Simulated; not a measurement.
# ThGe

**The experiment.** The Crystallography Open Database holds a cell as deposited of cubic ThGe (space group Fm-3m), temperature not stated (2004): a = 6.053 Å, 27.72 Å³/atom.

The computed numbers are results of r²SCAN, scalar-relativistic (no spin polarisation) in a plane-wave PAW code at 500 eV, 10×10×10 k-mesh, Gaussian smearing of 0.05 eV; PAW files: the program's generated set soft_2.

```xyz
2
Lattice="0.0000 3.0477 3.0477 3.0477 0.0000 3.0477 3.0477 3.0477 0.0000" Properties=species:S:1:pos:R:3 pbc="T T T"
Th    3.0477    3.0477    3.0477
Ge    0.0000    0.0000    0.0000
```

The chain of runs began from a cell as deposited in COD, expanded in volume.

The cell above was scaled in volume, its shape and atoms being fixed by the lattice's symmetry. Energies are counted from the cell above.

Cell and atoms are those of this level's equilibrium.

```json
{"V (Å³/atom)": "27.18", "ΔE (meV/atom)": "12.9", "P (GPa)": "3.9"}
{"V (Å³/atom)": "27.74", "ΔE (meV/atom)": "3.0", "P (GPa)": "1.8"}
{"V (Å³/atom)": "28.31", "ΔE (meV/atom)": "0.0", "P (GPa)": "-0.1"}
{"V (Å³/atom)": "28.87", "ΔE (meV/atom)": "3.4", "P (GPa)": "-1.8"}
{"V (Å³/atom)": "29.44", "ΔE (meV/atom)": "12.6", "P (GPa)": "-3.3"}
{"V (Å³/atom)": "30.29", "ΔE (meV/atom)": "35.9", "P (GPa)": "-5.4"}
```

(1) What do the points give for the equilibrium volume, the bulk modulus and its pressure derivative (third-order Birch–Murnaghan)?

Answer:

(1) V0 = 28.28 Å³/atom, B0 = 90 GPa, B0′ = 4.1.

B0·V0 = 90.3 GPa × 28.28 Å³ = 15.94 eV/atom sets the scale: near the minimum ΔE ≈ ½ B0 V0 x², with x = V/V0 − 1, and a pressure of 0.9 GPa squeezes the volume by about 1 %. At the ends of the curve: x = −3.9 % predicts 12.1 meV/atom and the run gives 12.9; x = +7.1 % predicts 40.4 meV/atom and the run gives 35.9. The curve is steeper than the parabola on the compressed side and flatter on the expanded side: the bulk modulus rises with pressure.

**Against experiment.** r²SCAN gives 6.095 Å and 28.31 Å³/atom, +2.1 % in volume (+0.7 % in length) from the database's cell. The static lattice lacks zero-point motion and thermal expansion, roughly 0.5 to 1.2 % in volume at 300 K (room temperature assumed) by Grüneisen's rule, γ·3k_BT/(B0·V0) with γ of 1 to 2.5, so this level's own overestimate is larger than the figure, nearer 2.6 to 3.3 %. Spin–orbit coupling, left out, also moves the volume of such heavy elements' compounds.

For elements this heavy, spin–orbit coupling would shift levels and gaps; it isn't included here. The run is a metal.

Cost: 6 of the runs behind this (r2SCAN single point; inputs of 2 atoms) needed 5.6 to 24 s of wall time each (median 6.3 s), on 2 threads (processor not recorded). The program was a development build.
